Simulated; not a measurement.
According to r²SCAN (plane waves, PAW), InP in the hexagonal phase (P6_3mc; In on 2b, P on 2b, In on 2a, P on 2a) relaxes to a = 4.173 Å, c = 13.666 Å. In on 2b has 4 nearest neighbours from 2.56 Å (tetrahedral); P on 2b has 4 nearest neighbours from 2.56 Å (tetrahedral); In on 2a has 4 nearest neighbours from 2.56 Å (tetrahedral); P on 2a has 4 nearest neighbours from 2.56 Å (tetrahedral). Its formation energy from the elements is -0.37 eV/atom, with no fitted shifts.

The Kohn–Sham gap is 1.06 eV (direct). The valence maximum lies at Γ and the conduction minimum at Γ. HSE06 on the same cell gives 1.39 eV. Gap from r²SCAN with spin–orbit coupling: 1.03 eV. Electrons at the band edge weigh 0.073, 0.079, 0.079 mₑ (principal values).

The bulk modulus is 68.0 GPa. The relaxed-ion elastic constants in GPa are C11 = 117, C12 = 49.4, C13 = 36.9, C33 = 132, C44 = 29.1. The elastic constants imply a Debye temperature near 303 K. Bader charges are In +0.97 to +0.98, P -0.97 e.

The start of the workflow was typed in or built on a structure type; the Crystallography Open Database copy checked does not list it. It is not the phase usual at ambient conditions (space group No. 216). The r²SCAN relaxation kept the symmetry of its start; whether a distortion lowers the energy is not shown. The references are the lowest solids computed at this level, not always the standard phases. Spin–orbit coupling is left out wherever it is not named.

Potentials: the earlier of the program's two PAW sets. The files were generated under PBE; for other functionals the program regenerates the frozen cores, and for LDA and PBEsol the local potential too.
